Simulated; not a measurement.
MgS (rock salt)

```xyz
2
Lattice="0.0000 2.5911 2.5911 2.5911 0.0000 2.5911 2.5911 2.5911 0.0000" Properties=species:S:1:pos:R:3 pbc="T T T"
Mg     0.0000     0.0000     0.0000
S      2.5911     2.5911     2.5911
```

The atoms are displaced by Q × the pattern below (from a DFPT mode at Γ, largest move 1; Q in Å), at fixed cell. It is one choice among 3 degenerate patterns.

```
atom      x      y       z
----  -----  -----  ------
Mg1   0.000  0.000  -1.000
S2    0.000  0.000   0.758
```

These are PBEsol (plane waves to 420 eV, PAW, scalar-relativistic) values and carry that method's errors. k mesh 11×11×11 (Γ-centred), Fermi-Dirac smearing 0.05 eV. E stands for the smeared free energy. MgS was relaxed with its symmetry unable to fall. The relaxation of MgS began in P3_121 and ended in this group. ΔE is measured from the undisplaced structure.

Q: Give the computed ΔE (eV/cell) at Q (Å) = -0.187, -0.093, -0.047, 0.047, 0.093, 0.140, 0.187, 0.280.

A: 
```tsv
Q (Å)	ΔE (eV/cell)
-0.187	0.213
-0.093	0.043
-0.047	0.010
0.047	0.010
0.093	0.043
0.140	0.107
0.187	0.213
0.280	0.637
```

(For displaced atoms, the force is minus the slope of the energy, and its curvature is a force constant, which sets phonon frequencies.)
